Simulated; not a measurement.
B4C, as a hypothetical ordered model with all-boron icosahedra and C–C–C chains (real boron carbide has mainly C–B–C chains, with carbon also in the icosahedra):
```cif
data_C9B36
_chemical_formula_sum 'B36 C9'
_space_group_name_H-M_alt 'R-3m :H'
_space_group_IT_number 166
_space_group_name_Hall '-R 3 2"'
_cell_length_a 5.61675
_cell_length_b 5.61675
_cell_length_c 12.05987
_cell_angle_alpha 90.000
_cell_angle_beta 90.000
_cell_angle_gamma 120.000
loop_
_atom_site_label
_atom_site_type_symbol
_atom_site_symmetry_multiplicity
_atom_site_Wyckoff_symbol
_atom_site_fract_x
_atom_site_fract_y
_atom_site_fract_z
_atom_site_occupancy
B1 B 18 h 0.16769 0.33539 0.02614 1
B2 B 18 h 0.21581 0.10791 0.11384 1
C1 C 6 c 0.00000 0.00000 0.38963 1
C2 C 3 b 0.00000 0.00000 0.50000 1
```
(The calculation used a cell of 15 atoms; values per cell refer to that cell.)

Relaxed at zero pressure with PBEsol in a plane-wave PAW code.

Task: The volume is lowered by 6 % and shape and atoms relax at that volume. What pressure results, and how do the axes share the change?

Result: 16.1 GPa; a -2.0 %, b -2.0 %, c -2.1 %; the energy rises by 21 meV/atom.

Task: The gap sampled on the k-mesh is 1.47 eV before. And after?

Result: 1.44 eV.

Task: Give the new structure.

Result: 
Space group R-3m, hexagonal axes (No. 166); a = b = 5.505 Å, c = 11.801 Å, α = β = 90.00°, γ = 120.00°

| atom | site | symmetry | x | y | z |
|---|---|---|---|---|---|
| B | 18h | .m | 0.1682 | 0.3363 | 0.0260 |
| B | 18h | .m | 0.2157 | 0.1078 | 0.1143 |
| C | 6c | 3m | 0.0000 | 0.0000 | 0.3881 |
| C | 3b | -3m | 0.0000 | 0.0000 | 0.5000 |

The phase is kept; no other phase was compared at this pressure.

The workflow started from a Materials Project entry (that database holds measured and hypothetical structures alike); the Crystallography Open Database copy checked does not list it. Whether it is the stable phase at ambient conditions was not checked. Symmetry was held in the PBEsol relaxation; whether a distortion lowers the energy is not shown.

Potentials: the earlier of the program's two PAW sets. The files were generated under PBE; for other functionals the program regenerates the frozen cores, and for LDA and PBEsol the local potential too.
